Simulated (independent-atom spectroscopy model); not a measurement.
## Microprobe k-ratios of SrCd₂Sb₂

Material: SrCd₂Sb₂, density 6.146 g/cm³ (from a cell in the Crystallography Open Database). k-ratios are calculated against notional pure-element standards by Monte Carlo with 8000 tracks; absorption is included, secondary fluorescence is not, and H to Be give no line.

Beam 20 keV at normal incidence, take-off angle 52.5°.

```
 line  mass share (%)  k-ratio  k / mass fraction  escaping fraction  mean depth (nm)
Sr Lα            15.8    0.121               0.77               0.56              470
Cd Lα            40.4    0.387               0.96               0.81              440
Sb Lα            43.8    0.388               0.89               0.78              430
```

Run: 1.0 s of CPU time on 1 thread of Intel(R) Xeon(R) Processor @ 2.60GHz (shared host), peak memory 0.87 GiB. The time includes the standards where they had not yet been cached.
